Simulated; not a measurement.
Input:

Input:
```yaml
crystal:
  lattice:
    - [2.6400735273, 0.0, 0.0]
    - [-1.3200367637, 2.2863707425, 0.0]
    - [0.0, 0.0, 4.6450444138]
  atoms:
    - { symbol: Zn, position: [0.3333333333, 0.6666666667, 0.75] }
    - { symbol: Zn, position: [0.6666666667, 0.3333333333, 0.25] }
kpoints:
  mp_grid: { grid: [18, 18, 9] }
basis: { xc_grid: 2 }
hamiltonian:
  xc: pbesol
  pseudopotentials: { paw: { folder: ./paw }, kind: paw }
scf:
  occupations: { method: gaussian, width: 0.1 }
relax:
  f_tol: 0.01
  max_steps: 60
  cell: { stress_tol: 0.015 }
output: { eigenvalues: true }
```

Output (shortened):

```
Pseudopotential: Zn, paw, valence charge 12
Functional definition: PBEsol
Crystal: 2 atoms, lattice volume = 28.038 Å³
Basis set: ecut = 420 eV, 549 PW (Γ), exchange–correlation on 36×36×64 points (8 copies of the dense FFT grid, shifted against one another)
Bands: 16, of which v1, the nominal top of the filled ones, is band 12 counted from 1 (11 counted from 0)
Symmetry: 24 space group operations
Space group: P63/mmc (ITA 194), of the structure as read, at distance tolerance 3.0e-5 Å
k-points: 185 of 2916
SCF 1 converged in 7 iterations: F = -6561.807492 eV  dr2 = 1.21e-9
relax step   1: F+E_penalty+E_count = -6561.80749209 eV  Δ(F+E_penalty+E_count) = +0.000e0 eV  max|allowed force component| = 3.053e-16 eV/Å  Δτ_max = 0.0000 Å  P = -0.013 GPa  Ω = 28.038 Å³  (7 SCF iters, dr2 threshold 1.00e-7 eV, accepted)
Crystal: 2 atoms, lattice volume = 28.073 Å³
SCF 2 converged in 4 iterations: F = -6561.808394 eV  dr2 = 2.16e-8
relax step   2: F+E_penalty+E_count = -6561.80839416 eV  Δ(F+E_penalty+E_count) = -9.021e-4 eV  max|allowed force component| = 2.220e-16 eV/Å  Δτ_max = 0.0000 Å  P = -0.011 GPa  Ω = 28.073 Å³  energy of the carried Pulay correction = -1.665e-5 eV  (4 SCF …
Crystal: 2 atoms, lattice volume = 28.416 Å³
Basis set: ecut = 420 eV, 563 PW (Γ), exchange–correlation on 36×36×64 points (8 copies of the dense FFT grid, shifted against one another)
SCF 3 converged in 5 iterations: F = -6561.818918 eV  dr2 = 5.54e-8
relax step   3: F+E_penalty+E_count = -6561.81891809 eV  Δ(F+E_penalty+E_count) = -1.052e-2 eV  max|allowed force component| = 1.295e-16 eV/Å  Δτ_max = 0.0000 Å  P = +0.284 GPa  Ω = 28.416 Å³  energy of the carried Pulay correction = -1.654e-4 eV  (5 SCF …
Crystal: 2 atoms, lattice volume = 29.029 Å³
Basis set: ecut = 420 eV, 575 PW (Γ), exchange–correlation on 36×36×64 points (8 copies of the dense FFT grid, shifted against one another)
SCF 4 converged in 5 iterations: F = -6561.802996 eV  dr2 = 3.74e-8
relax step   4: F+E_penalty+E_count = -6561.80299601 eV  Δ(F+E_penalty+E_count) = +1.592e-2 eV  max|allowed force component| = 9.252e-17 eV/Å  Δτ_max = 0.0000 Å  P = +0.238 GPa  Ω = 29.029 Å³  energy of the carried Pulay correction = -4.978e-4 eV  (5 SCF …
Crystal: 2 atoms, lattice volume = 28.819 Å³
SCF 5 converged in 7 iterations: F = -6561.818812 eV  dr2 = 8.52e-13
relax step   5: F+E_penalty+E_count = -6561.81881220 eV  Δ(F+E_penalty+E_count) = +1.059e-4 eV  max|allowed force component| = 3.053e-16 eV/Å  Δτ_max = 0.0000 Å  P = -0.660 GPa  Ω = 28.819 Å³  energy of the carried Pulay correction = -4.227e-4 eV  (7 SCF iters, accepted)
Crystal: 2 atoms, lattice volume = 28.526 Å³
SCF 6 converged in 5 iterations: F = -6561.819556 eV  dr2 = 1.71e-9
relax step   6: F+E_penalty+E_count = -6561.81955620 eV  Δ(F+E_penalty+E_count) = -7.440e-4 eV  max|allowed force component| = 1.318e-16 eV/Å  Δτ_max = 0.0000 Å  P = +0.196 GPa  Ω = 28.526 Å³  energy of the carried Pulay correction = -2.274e-4 eV  (5 SCF …
Crystal: 2 atoms, lattice volume = 28.577 Å³
SCF 7 converged in 4 iterations: F = -6561.819560 eV  dr2 = 1.13e-8
relax step   7: F+E_penalty+E_count = -6561.81956043 eV  Δ(F+E_penalty+E_count) = -4.229e-6 eV  max|allowed force component| = 1.203e-16 eV/Å  Δτ_max = 0.0000 Å  P = -0.032 GPa  Ω = 28.577 Å³  energy of the carried Pulay correction = -2.650e-4 eV  (4 SCF …
Crystal: 2 atoms, lattice volume = 28.575 Å³
SCF 8 converged in 4 iterations: F = -6561.819574 eV  dr2 = 1.97e-10
relax step   8: F+E_penalty+E_count = -6561.81957369 eV  Δ(F+E_penalty+E_count) = -1.327e-5 eV  max|allowed force component| = 1.295e-16 eV/Å  Δτ_max = 0.0000 Å  P = +0.001 GPa  Ω = 28.575 Å³  energy of the carried Pulay correction = -2.626e-4 eV  (4 SCF …
Crystal: 2 atoms, lattice volume = 28.575 Å³
Basis set: ecut = 420 eV, 563 PW (Γ), exchange–correlation on 36×36×72 points (8 copies of the dense FFT grid, shifted against one another)
SCF 9 converged in 7 iterations: F = -6561.819625 eV  dr2 = 5.22e-14
relax step   9: F+E_penalty+E_count = -6561.81962520 eV  Δ(F+E_penalty+E_count) = -5.151e-5 eV  max|allowed force component| = 2.035e-16 eV/Å  Δτ_max = 0.0000 Å  P = +0.006 GPa  Ω = 28.575 Å³  stress off target by 1.65e-2 GPa  SCF on the basis re-selected at …
Crystal: 2 atoms, lattice volume = 28.576 Å³
SCF 10 converged in 4 iterations: F = -6561.819625 eV  dr2 = 5.68e-12
relax step  10: F+E_penalty+E_count = -6561.81962485 eV  Δ(F+E_penalty+E_count) = +3.484e-7 eV  max|allowed force component| = 1.573e-16 eV/Å  Δτ_max = 0.0000 Å  P =  0.000 GPa  Ω = 28.576 Å³  energy of the carried Pulay correction = -6.740e-7 eV  (4 SCF …
Crystal: 2 atoms, lattice volume = 28.576 Å³
SCF 11 converged in 4 iterations: F = -6561.819627 eV  dr2 = 7.86e-14
relax step  11: F+E_penalty+E_count = -6561.81962716 eV  Δ(F+E_penalty+E_count) = -2.303e-6 eV  max|allowed force component| = 1.573e-16 eV/Å  Δτ_max = 0.0000 Å  P =  0.000 GPa  Ω = 28.576 Å³  stress off target by 1.61e-4 GPa  SCF on the basis re-selected at …
SCF converged after 4 iterations
Stability not checked: this state was not tested for a lower state beside it, because too few of the mixer's solves of this state at the end of the SCF gave a …
Free energy (F): -6561.819627 eV
Harris-Foulkes:  -6561.819627 eV  (|F-HF|=1.82e-12)
Internal energy: -6561.819052 eV  (E = F + TS)
E sigma→0 (E₀):  -6561.819340 eV
Entropy (-TS):   -0.000575 eV (-0.288 meV/atom)
Fermi energy:    11.827931 eV
--- Per-component energies (eV) ---
  E_band       = 111.088923
  E_kinetic    = 296.886584
  E_local      = -3444.486945  (includes V_loc(G=0)·N_el)
  E_nonlocal   = 1634.912472
  E_hartree    = 1280.226333
  E_xc         = -157.031858
  E_vxc        = -104.705107  (∫ρ·V_xc dr)
  E_paw        = -3715.457683  (= ΣΔE_a)
  E_vpaw       = -831.970274  (= ΣTr[D̂ρ^β])
  E_aug_tail   = -0.000477  (compensation charges beyond the density's cutoff)
  E_ewald      = -2458.462191
  E_core_change = 1.594712  (= ΣΔE_core)
  E_smearing   = -0.000575  (= −TS)
  E_closure    = 0.000000  (closes the sum)
  Σ components = -6561.819627   (vs F -6561.819627, Δ=0.00e0)
--- Forces (eV/Å), atoms counted from 1 ---
  atom   1  Zn     0.00000000     0.00000000     0.00000000
  atom   2  Zn     0.00000000     0.00000000     0.00000000
  max |Σ_I F_I| component: 5.55e-17 eV/Å
--- Stress (GPa, compression-positive) ---
       -0.000161       0.000000       0.000000
        0.000000      -0.000161       0.000000
        0.000000       0.000000      -0.000123
  P = ⅓ Tr σ = -0.0001 GPa (-0.001 kbar)
--- Band table (eV; the first three rows and the last of 185) ---
  k-point 0: bands = ["0.8265", "2.8333", "3.6656", "3.9569", "3.9569", "4.0075", "4.0075", "4.4266", "4.4266", "4.6342", "4.6342", "7.6835", "8.5072", "24.9721", "28.7789", "30.4687"]
  k-point 1: bands = ["0.9016", "2.8191", "3.6678", "3.9564", "3.9564", "4.0043", "4.0043", "4.4349", "4.4349", "4.6295", "4.6295", "6.6979", "9.6619", "23.6858", "30.1208", "30.5449"]
  k-point 2: bands = ["1.1228", "2.7644", "3.6794", "3.9559", "3.9559", "3.9958", "3.9958", "4.4579", "4.4579", "4.6157", "4.6157", "5.5825", "11.2961", "21.5032", "30.7693", "30.7693"]
  k-point 184: bands = ["3.6826", "3.6826", "3.7498", "3.7984", "3.9637", "3.9637", "4.1585", "4.1985", "4.6082", "4.6082", "12.7804", "12.7804", "13.3409", "14.0340", "14.4122", "14.4122"]
--- Relaxed structure (9 steps of the walk, 8 accepted, 2 SCFs on fresh bases) ---
  F+E_penalty+E_count = -6561.81962716 eV   max|allowed force component| = 1.573e-16 eV/Å   (the final SCF, on the basis selected at the relaxed cell)
  cell:  # Å, volume = 28.5756 Å³
    - [2.587654130500523, 2.8294259143505942e-11, 0.0]
    - [-1.2938270652747652, 2.240974213207039, 0.0]
    - [0.0, 0.0, 4.927784455978803]
  atoms:
    - { symbol: Zn, position: [0.3333333333333333, 0.6666666666666666, 0.75] }
    - { symbol: Zn, position: [0.6666666666666667, 0.3333333333333333, 0.25] }
```

Cost: roughly 70 core-seconds on shared cores.

Space group P6_3/mmc (hcp (Mg type)). The cell was relaxed with PBEsol under the symmetry of its start.

Potentials: the earlier of the program's two PAW sets. The files were generated under PBE; for other functionals the program regenerates the frozen cores, and for LDA and PBEsol the local potential too.

The program is a plane-wave DFT code.
